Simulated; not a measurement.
## ThSb: strain and displacement

```
Th Sb
1.0
     0.00000    3.18918    3.18918
     3.18918    0.00000    3.18918
     3.18918    3.18918    0.00000
Th Sb
1 1
Direct
  0.50000 0.50000 0.50000
  0.00000 0.00000 0.00000
```

Atoms are numbered in the order listed.

Conventional cell: a = 6.378 Å, b = 6.378 Å, c = 6.378 Å, α = 90.00°, β = 90.00°, γ = 90.00°. Th (atom 1) has 6 Sb at 3.19 Å as nearest neighbours. Around Sb (atom 2) lie 6 Th at 3.19 Å.

The cell is the one relaxed in the Materials Project (mp-1751), not relaxed further here; entries there can be hypothetical.

No spin–orbit coupling, which matters for the heavy atoms here.

Computed with DFT, LDA, all-electron PAW with datasets made for the crystal, scalar-relativistic.

Numerical set-up: a Γ-centred 10×10×10 k mesh, Fermi–Dirac smearing of 0.03 eV, cutoff 280 eV (chosen by the program for this cell), no spin polarisation.

The unchanged cell is at -4.56 GPa.

In a metal, stresses and small energies carry noise from the k mesh.

x, y and z are the Cartesian axes of the cell as listed; fractional coordinates follow a strain, and an engineering shear is twice the off-diagonal strain component.

Task: One change gave: energy change +5 meV/atom; stress change (xx, yy, zz, yz, xz, xy) 1.28, 1.28, -2.23, 0.00, 0.00, 0.00 GPa, compression positive. Which change was it?
A. atom 1 (Th) moved by (0.0500, 0.0000, 0.0000) Å
B. z strained by +1.5 % at fixed volume
C. z strained by -1.5 % at fixed volume

Result: B. For z strained by -1.5 % at fixed volume: energy change +6 meV/atom; stress change (xx, yy, zz, yz, xz, xy) -1.22, -1.22, 2.78, 0.00, 0.00, 0.00 GPa, compression positive. For atom 1 (Th) moved by (0.0500, 0.0000, 0.0000) Å: energy change +4 meV/atom; stress change (xx, yy, zz, yz, xz, xy) 0.20, -0.01, -0.01, 0.00, 0.00, 0.00 GPa, compression positive; change of the force on Th1 (-0.324, 0.000, 0.000) eV/Å.

Task: What force constant does this one finite step give for Th1 along its displacement (all its periodic images move with it)?

Result: k = −ΔF·u/|u|² = 6.48 eV/Å², so the force pulls the atom back.

Cost: 4 timed runs behind this (inputs of 2 atoms) took 12 to 42 s of wall time each, on one thread (processor not recorded). The program was a development build.
